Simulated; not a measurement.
Relaxed ZrS₂ (CdI2 type):

```yaml
crystal:
  lattice:
    - [3.67430, 0.00000, 0.00000]
    - [-1.83715, 3.18204, 0.00000]
    - [0.00000, 0.00000, 5.86030]
  atoms:
    - { symbol: Zr, position: [0.00000, 0.00000, 0.00000] }
    - { symbol: S, position: [0.33333, 0.66667, 0.24615] }
    - { symbol: S, position: [0.66667, 0.33333, 0.75385] }
```

In this cell atom 3 (S, nearest neighbour Zr at 2.565 Å; its periodic images, 3.7 Å or more away, move with it) is moved by s towards the nearest neighbour, unit vector (-0.716, -0.413, 0.562); all other atoms and the cell stay fixed.

Level of theory: r2SCAN+rVV10 (plane waves to 500 eV, PAW, scalar-relativistic). k mesh 8×8×5 (Γ-centred), Fermi-Dirac smearing 0.05 eV. Energies are smeared free energies. ZrS2 is run without spin polarisation. ZrS2 was relaxed with its symmetry unable to fall. The zero of ΔE is the undisplaced structure.

Successive frames, forces in eV/Å:

| frame | ΔE (meV/cell) | F on Zr1 | F on S2 | F on S3 |
|---|---|---|---|---|
| s = -0.208 Å | 106 | (0.008, 0.004, -0.689) | (0.376, 0.217, -0.262) | (-0.384, -0.221, 0.951) |
| s = -0.156 Å | 64 | (0.042, 0.024, -0.542) | (0.295, 0.170, -0.200) | (-0.336, -0.194, 0.742) |
| s = -0.104 Å | 30 | (0.057, 0.033, -0.382) | (0.204, 0.118, -0.136) | (-0.262, -0.151, 0.518) |

**Question.** What are the energy and the forces in the next frame, s = -0.052 Å?

**Answer.** ΔE (meV/cell) = 8.

| atom | Fx | Fy | Fz |
|---|---|---|---|
| Zr1 | 0.046 | 0.027 | -0.203 |
| S2 | 0.106 | 0.061 | -0.069 |
| S3 | -0.152 | -0.088 | 0.272 |

(For displaced atoms, the force is minus the slope of the energy, and its curvature is a force constant, which sets phonon frequencies.)
